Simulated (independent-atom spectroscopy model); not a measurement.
SmGe₁₂Pt₄: electron backscattering and penetration

Material: SmGe₁₂Pt₄, density 9 g/cm³ (from a DFT-relaxed cell). Monte Carlo simulation with 6000 electron tracks, free-atom Dirac elastic cross sections and the Joy-Luo stopping power; no straggling, secondaries or channelling.

Input settings:

```yaml
task: "sem"
elements: ["Sm", "Ge", "Pt"]
counts: [1, 12, 4]
density: 9.0   # g/cm^3
beam_energy: [15, 20, 25]   # keV
tilt: 0   # deg
```

Beam tilt 0° from the normal.

```
beam (keV)  backscatter coefficient  mean exit energy / beam energy  depth holding 99 % of tracks (nm)  median deposition depth (nm)  radius holding 90 % of exits (nm)
        15                     0.39                            0.74                                690                           200                                360
        20                     0.40                            0.74                               1100                           310                                560
        25                     0.40                            0.74                               1600                           460                                840
```

Run: 1.9 s of CPU time on 1 thread of Intel(R) Xeon(R) Processor @ 2.60GHz (shared host), peak memory 0.87 GiB.
